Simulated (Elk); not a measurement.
## An alchemical path at a fixed count of electrons

The nuclei carry fractional charges, and the cell as many electrons: an alchemical model of alloying.

The cell is held:

```
cell (Å)
  0.0000 2.4724 2.4724
  2.4724 0.0000 2.4724
  2.4724 2.4724 0.0000
atom  nuclear charge  fractional position
  1  47.64  0.0000 0.0000 0.0000
  2  16.36  0.5000 0.5000 0.5000
```

This is a prototype cell at a chosen volume, and whether it is the ground state is a separate question.

Level of theory: DFT with TB-mBJ, scalar-relativistic, in Elk 11.2.3 (with local patches); a Γ-centred 11×11×11 k mesh, Fermi–Dirac smearing of 0.027 eV, R·Kmax = 7.5, lmax = 8, sphere radii Z=47.64 2.22, Z=16.36 2.22 bohr, no spin polarisation. all-electron APW+lo with Dirac cores.

The Elk basis is close to the shipped one, so empty levels can be off by a tenth of an eV or more.

Atoms 1, 2 change charge, one up and one down. N(EF) comes from the interpolated density of states, gaps from the mesh and a band path.

```
                     charges  gap (eV)  N(EF), interpolated DOS (states/eV/atom)  sphere electrons − Z, atom 1  interstitial electrons
46.64 (Pd–Ag), 17.36 (Cl–Ar)      2.30                                         0                        -1.649                   2.506
 47.14 (Ag–Cd), 16.86 (S–Cl)      3.39                                         0                        -1.805                   2.660
 47.64 (Ag–Cd), 16.36 (S–Cl)      2.55                                         0                             ?                   2.876
```

**Question.** Fill in "sphere electrons − Z, atom 1" for the row "47.64 (Ag–Cd), 16.36 (S–Cl)".

**Answer.** -1.978.

**Question.** Where do the band edges lie along the series?

**Answer.** 46.64 (Pd–Ag), 17.36 (Cl–Ar): L → Γ, smallest direct gap on the path 4.10 eV; 47.14 (Ag–Cd), 16.86 (S–Cl): L → X, smallest direct gap on the path 4.61 eV; 47.64 (Ag–Cd), 16.36 (S–Cl): L → X, smallest direct gap on the path 4.46 eV.

Run times: 3 timed runs behind this (inputs of 2 atoms) needed 74 to 80 s of wall time each, on one thread of Arm Neoverse N1. Launch command: `OMP_NUM_THREADS=1 elk`. The hosts were shared, so the times are rough.
